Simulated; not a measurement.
This cell of HfSi2 (C49 type, space group Cmcm) is off equilibrium:

```xyz
6
Lattice="1.8114 -7.1803 0.0000 1.8114 7.1803 0.0000 0.0000 0.0000 3.5987" Properties=species:S:1:pos:R:3 pbc="T T T"
Si     1.8114    -6.3907     2.6990
Si     1.8114     6.3907     0.8997
Si     1.8114     3.5935     2.6990
Si     1.8114    -3.5935     0.8997
Hf     1.8114    -1.5074     2.6990
Hf     1.8114     1.5074     0.8997
```

Computed with PBE (plane waves to 420 eV, PAW, scalar-relativistic). k mesh 13×13×13 (Γ-centred), Fermi-Dirac smearing 0.05 eV. The energy includes the smearing's −TS. Stress and pressure are positive under compression. HfSi2 is run without spin polarisation. HfSi2 was relaxed with its symmetry unable to fall. Relaxed HfSi2 has the space group of a phase filed in the COD or a table of measured cells, and wasn't matched to it further. Spin-orbit coupling is left out, though Hf is heavy.

**Question.** What is the stress tensor (GPa)?

**Answer.** 
```
    7.5      0.0      0.0
    0.0      6.0      0.0
    0.0      0.0      8.1
```
The pressure, a third of the trace, is 7.2 GPa.

**Question.** It is the relaxed cell scaled evenly to V/V₀ = 0.952, atoms relaxed where free. What is its energy relative to the relaxed cell?

**Answer.** 17 meV/atom.

(A scan under strain: stresses follow from slopes of the energy per volume, elastic moduli from its curvatures.)
